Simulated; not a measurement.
How far is this ZnS₂ from the hull?

All numbers below come from DFT PBE, scalar-relativistic, plane waves, PAW. Settings: cutoff 420 eV, Γ-centred meshes spaced at most about 0.3 Å⁻¹, and about 0.25 Å⁻¹ or finer for metals (2π included), Gaussian smearing. No spin polarisation.

Formation energies are uncorrected and refer to the elements' standard structures at the same level.

Temperature and zero-point effects are left out. Weakly bound directions are ill-defined at this level, which has no dispersion term (ZnS2 P-6m2). The reference form of S is held partly by dispersion forces, which this level lacks.

The competitors are the elements and 1 reference phase of this chemical system (from databases or known types: ZnS), relaxed at the same level; other known phases may be missing.

The candidate was reached from: WSe2 type (P-6m2).

```yaml
crystal:
  lattice:
    - [3.18058, 0.00000, 0.00000]
    - [-1.59029, 2.75446, 0.00000]
    - [0.00000, 0.00000, 10.72643]
  atoms:
    - { symbol: Zn, position: [0.00000, 0.00000, 0.00000] }
    - { symbol: S, position: [0.33333, 0.66667, 0.15512] }
    - { symbol: S, position: [0.33333, 0.66667, 0.84488] }
```

Question: Is it stable, and against what?

Answer: Not stable. Its formation energy is 0.283 eV/atom. The lowest competing mixture at this composition is this:

```json
{"phase": "S", "space group": "-", "source": "element", "share of atoms": "0.3333", "ΔE_f (eV/atom)": "-0.0011"}
{"phase": "ZnS", "space group": "F-43m (No. 216)", "source": "COD", "share of atoms": "0.6667", "ΔE_f (eV/atom)": "-0.822"}
```

The lowest database cell of S (-0.0011) lies slightly below the reference, hence the non-zero entry.

The mixture lies at -0.548 eV/atom, and the candidate lies 0.83 eV/atom above it. The candidate matches no cell in the subsets of the Crystallography Open Database and the Materials Project at hand. The margin is far too high for a likely synthesis.
